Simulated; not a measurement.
Given:

MoRu₃:
```cif
data_MoRu3
_chemical_formula_sum 'Ru3 Mo1'
_space_group_name_H-M_alt 'Pm-3m'
_space_group_IT_number 221
_space_group_name_Hall '-P 4 2 3'
_cell_length_a 3.80911
_cell_length_b 3.80911
_cell_length_c 3.80911
_cell_angle_alpha 90.000
_cell_angle_beta 90.000
_cell_angle_gamma 90.000
loop_
_atom_site_label
_atom_site_type_symbol
_atom_site_symmetry_multiplicity
_atom_site_Wyckoff_symbol
_atom_site_fract_x
_atom_site_fract_y
_atom_site_fract_z
_atom_site_occupancy
Ru1 Ru 3 c 0.00000 0.50000 0.50000 1
Mo1 Mo 1 a 0.00000 0.00000 0.00000 1
```

This is the PBEsol-relaxed structure.

Problem. All from PBEsol (plane waves, PAW), unless another level is named. Give the density of states at the Fermi level.

Solution. 0.93 states/eV per atom (mean over ±0.08 eV).

Problem. Next, the formation energy from the elements (no fitted shifts)?

Solution. 0.004 eV/atom.

A made-up cell: these elements were put on the sites of a structure type; neither database checked (COD, Materials Project) lists it. Its standing as an ambient phase is unchecked. The PBEsol relaxation kept the symmetry of its start; whether a distortion lowers the energy is not shown. No spin polarisation was allowed. The references are the lowest solids computed at this level, not always the standard phases. Scalar-relativistic: spin–orbit coupling is off unless named, which matters more the heavier the elements.

Potentials: the earlier of the program's two PAW sets. The files were generated under PBE; for other functionals the program regenerates the frozen cores, and for LDA and PBEsol the local potential too.
